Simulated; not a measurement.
CaO (rock salt, Fm-3m) at seven volumes, LDA (plane waves, PAW), scaled uniformly. One row is withheld.

```csv
V (Å³/atom),P (GPa),gap on the k-mesh (eV)
11.865,14.96,3.35
12.257,9.14,3.39
12.648,?,?
13.039,0.00,3.45
13.430,-3.57,3.47
13.821,-6.61,3.48
14.212,-9.20,3.49
```

### Question
Fit the shown pressures and predict the withheld one.

### Answer
P = (3/2)B₀(x^(7/2) − x^(5/2))[1 + (3/4)(B′ − 4)(x − 1)] with x = (V₀/V)^(2/3). Least squares on the six rows gives V₀ = 13.039 Å³/atom, B₀ = 129 GPa, B′ = 4.37. At V = 12.648, x = 1.0205 and P = 4.20 GPa. The run itself gave 4.20 GPa.

### Question
Do the same for the gap.

### Answer
A parabola in y = ln(V/V₀) gives E_g = 3.45 + (0.7)y + (-3)y² eV; at y = -0.0304 the fit, with its coefficients unrounded, gives 3.42 eV. The run gave 3.42 eV.

The cell was relaxed with LDA under the symmetry of its start; phonons on a q-mesh show no instability.

Potentials: the earlier of the program's two PAW sets. The files were generated under PBE; for other functionals the program regenerates the frozen cores, and for LDA and PBEsol the local potential too.
